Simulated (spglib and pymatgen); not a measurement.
Space group Pnma (No. 62); a = 7.0961 Å, b = 3.9151 Å, c = 5.4127 Å, α = β = γ = 90.00°

```
atom  site  symmetry       x       y       z
----  ----  --------  ------  ------  ------
Zr      4c       .m.  0.1761  0.2500  0.6309
Ge      4c       .m.  0.0483  0.2500  0.1522
```

The cell is strained by -2 % along [001]; perpendicular directions and fractional coordinates are kept.

### Question
What space group results, and how do the sites split?

### Answer
Orthorhombic, point group mmm (order 8, from 8), Pearson symbol oP8. Geometry alone; nothing is said of energy. Sites in one of the equivalent settings:

Space group Pnma (No. 62); a = 7.0961 Å, b = 3.9151 Å, c = 5.3045 Å, α = 90.00°, β = 90.00°, γ = 90.00°

| atom | site | symmetry | x | y | z |
|---|---|---|---|---|---|
| Zr | 4c | .m. | 0.1761 | 0.2500 | 0.6309 |
| Ge | 4c | .m. | 0.0483 | 0.2500 | 0.1522 |

The structure is the DFT-relaxed one (GGA, GGA+U or r2SCAN) of Materials Project entry mp-1025513. Worked out with spglib and pymatgen to 0.01 Å.
